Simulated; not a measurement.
LuIr2:
```cif
data_Ir4Lu2
_chemical_formula_sum 'Lu2 Ir4'
_space_group_name_H-M_alt 'P 1'
_space_group_IT_number 1
_cell_length_a 5.31387
_cell_length_b 5.31387
_cell_length_c 5.31387
_cell_angle_alpha 60.000
_cell_angle_beta 60.000
_cell_angle_gamma 60.000
loop_
_space_group_symop_operation_xyz
  'x, y, z'
loop_
_atom_site_label
_atom_site_type_symbol
_atom_site_fract_x
_atom_site_fract_y
_atom_site_fract_z
_atom_site_occupancy
Lu1 Lu 0.25000 0.25000 0.25000 1
Lu2 Lu 0.00000 0.00000 0.00000 1
Ir1 Ir 0.62500 0.12500 0.62500 1
Ir2 Ir 0.62500 0.62500 0.62500 1
Ir3 Ir 0.12500 0.62500 0.62500 1
Ir4 Ir 0.62500 0.62500 0.12500 1
```

Relaxed with PBE.

Which orbitals make up the states near the Fermi level in PBE (plane waves, PAW)?

Within 0.5 eV of the Fermi level: Ir 5d 76 %, Lu 5d 16 %. Projections are on Löwdin-orthogonalised atomic valence shells; empty p or d shells of many metals are not among them.

Tabulate the density of states.

States/eV per cell of 6 atoms, in 0.25 eV bins, energy from the Fermi level.

```csv
E (eV),total,Ir 5d,Lu 4f,Lu 5d
-7.85,0.84,0.20,0.00,0.04
-7.60,1.22,0.34,0.00,0.07
-7.35,1.20,0.35,0.00,0.09
-7.10,1.09,0.33,0.00,0.10
-6.85,0.96,0.31,0.00,0.11
-6.60,0.97,0.44,0.00,0.09
-6.35,0.77,0.47,0.00,0.04
-6.10,1.68,0.88,0.01,0.18
-5.85,5.06,2.81,0.10,0.65
-5.60,5.17,2.86,0.17,0.64
-5.35,6.11,4.05,0.50,0.54
-5.10,8.77,5.08,1.55,0.70
-4.85,33.66,5.04,27.00,0.59
-4.60,84.83,4.54,78.78,0.64
-4.35,6.31,3.97,1.50,0.38
-4.10,10.39,8.42,1.00,0.46
-3.85,8.91,7.32,0.44,0.57
-3.60,8.29,6.51,0.27,0.72
-3.35,7.87,5.99,0.13,0.86
-3.10,8.40,6.40,0.12,0.82
-2.85,6.50,5.04,0.06,0.75
-2.60,7.62,5.87,0.05,0.99
-2.35,7.81,5.70,0.04,1.23
-2.10,6.53,4.61,0.03,1.16
-1.85,5.17,3.64,0.02,0.93
-1.60,4.51,3.26,0.02,0.76
-1.35,5.57,4.41,0.02,0.70
-1.10,8.23,6.95,0.03,0.86
-0.85,8.53,7.55,0.03,0.64
-0.60,4.18,3.63,0.01,0.29
-0.35,6.37,5.68,0.01,0.43
-0.10,5.05,3.85,0.01,0.90
0.15,2.85,1.81,0.00,0.69
0.40,4.66,2.89,0.01,1.04
0.65,7.44,4.20,0.01,1.82
0.90,4.69,2.07,0.01,1.39
1.15,3.09,0.92,0.01,1.17
1.40,0.76,0.15,0.00,0.33
1.65,0.76,0.12,0.00,0.60
1.90,2.79,0.59,0.00,2.06
2.15,6.49,2.03,0.00,4.06
2.40,7.10,3.20,0.00,3.48
2.65,4.72,1.75,0.00,2.60
2.90,6.92,2.60,0.00,3.71
3.15,6.16,2.63,0.00,2.74
3.40,3.16,1.15,0.00,1.36
3.65,2.07,0.49,0.00,1.16
3.90,1.89,0.33,0.00,1.08
4.15,2.02,0.32,0.00,1.15
4.40,2.27,0.33,0.00,1.32
4.65,1.41,0.20,0.00,0.85
```

Space group Fd-3m (cubic Laves (MgCu2 type)). The first step of the workflow began from a Materials Project structure, measured or hypothetical; the Crystallography Open Database files this formula in space group No. 227, but the cells were not matched. Whether it is the stable phase at ambient conditions was not checked. The cell was relaxed with PBE under the symmetry of its start; its stability against distortions is not shown here. The run is not spin-polarised. Scalar-relativistic: spin–orbit coupling is off unless named, which matters more the heavier the elements.

Potentials: the later of the program's two PAW sets.
